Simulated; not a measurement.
MnS (nearly rock salt), relaxed with HSE06 (plane waves, PAW): a = b = 3.688 Å, c = 8.982 Å, α = β = 90.00°, γ = 120.00°.

| Property | Result |
|---|---|
| gap (eV) | 2.94 |
| spin order and moments (μB) | antiferromagnetic; net 0.00 per atom; largest site about 4.6 |

The same phase is relaxed and computed with r²SCAN in the same code. What are the cell and these values now?

a = b = 3.6612 Å, c = 8.9158 Å, α = β = 90.00°, γ = 120.00°.

- gap (eV) = 1.70
- spin order and moments (μB) = antiferromagnetic; net 0.00 per atom; largest site about 4.5

Spin orders computed, not proven ground states: MnS, nearly rock salt with HSE06 antiferromagnetic; MnS, nearly rock salt with r²SCAN antiferromagnetic. All cells were relaxed under the symmetry of their starts (and spin orders); stability against distortions was not tested throughout.

Potentials: the later of the program's two PAW sets.

The program is a plane-wave DFT code.
